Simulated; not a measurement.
Input and command of a plane-wave DFT calculation:

```yaml
crystal:
  lattice:
    - [6.2049719435, 0.0, 0.0]
    - [-3.1024859717, 5.3736633328, 0.0]
    - [0.0, 0.0, 4.9552987123]
  atoms:
    - { symbol: Co, position: [0.0, 0.5, 0.0], spin: 1.11 }
    - { symbol: Co, position: [0.5, 0.5, 0.0], spin: 1.11 }
    - { symbol: Co, position: [0.5, 0.0, 0.0], spin: 1.11 }
    - { symbol: Ba, position: [0.6666666667, 0.3333333333, 0.5] }
    - { symbol: Ba, position: [0.3333333333, 0.6666666667, 0.5] }
    - { symbol: Ba, position: [0.0, 0.0, 0.0] }
basis:
  ecutwfc: 420
kpoints:
  mp_grid: { grid: [6, 6, 8] }
hamiltonian:
  xc: pbesol
scf:
  occupations: { method: gaussian, width: 0.1 }
output:
  forces: true
  stress: true
  eigenvalues: true
  populations: true
magnetization:
  spin_polarized: true
relax:
  adjacent_minimum: "off"
  f_tol: 0.01
  max_steps: 60
  cell: { stress_tol: 0.1 }
```

```bash
dft run input.yaml --threads 1 --pin off --max-ram 2560MiB --backend cpu --events-out ev --progress --plain --runs-dir out
```

Processor: Arm Neoverse V2, 1 thread, on a host shared with other jobs.

Problem. How long does it run, and how much memory does it take?

Solution. About 6.8 min on 1 thread of Arm Neoverse V2 (shared host), peak memory 0.74 GiB. It solves 51 bands at 35 k points (the mesh reduced by symmetry) with about 2923 plane waves (on the last cell), in 92 SCF iterations over 8 ionic steps.
